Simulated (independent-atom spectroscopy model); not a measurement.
X-ray fluorescence of NbH

Material: NbH, density 7.351 g/cm³ (from a DFT-relaxed cell). Calculated with the Sherman equation for a thick sample under monochromatic light: primary fluorescence only, ideal detector. Only a fixed set of main lines is modelled (Kα, Kβ; from Sc Lℓ, Lη, Lα, Lβ1-4,6,15, Lγ1-3; from Gd Mα and Mβ, which are rough), and Siegbahn partners within 80 eV are merged at their weighted mean. Lines under 1 keV or 0.3 % are left out.

Conditions: 17.479 keV photons, incidence 45°, take-off 45° from the surface.

| energy (keV) | assignment | relative intensity | depth (μm) |
| --- | --- | --- | --- |
| 1.902 | Nb Lℓ | 2.8 | 0.95 |
| 1.996 | Nb Lη | 0.82 | 1.1 |
| 2.166 | Nb Lα1,2 | 100.0 | 1.3 |
| 2.257 | Nb Lβ1 | 35.7 | 1.4 |
| 2.312 | Nb Lβ6 | 0.74 | 1.5 |
| 2.329 | Nb Lβ3,4 | 24.7 | 1.5 |
| 2.367 | Nb Lβ2,15 | 3.0 | 1.6 |
| 2.462 | Nb Lγ1 | 0.30 | 0.50 |
| 2.664 | Nb Lγ2,3 | 1.0 | 0.43 |

The depth is the 1/e sampling depth of each line in this geometry.

No peak is listed for H: its lines are not excited, lie outside the range or fall under the cut.
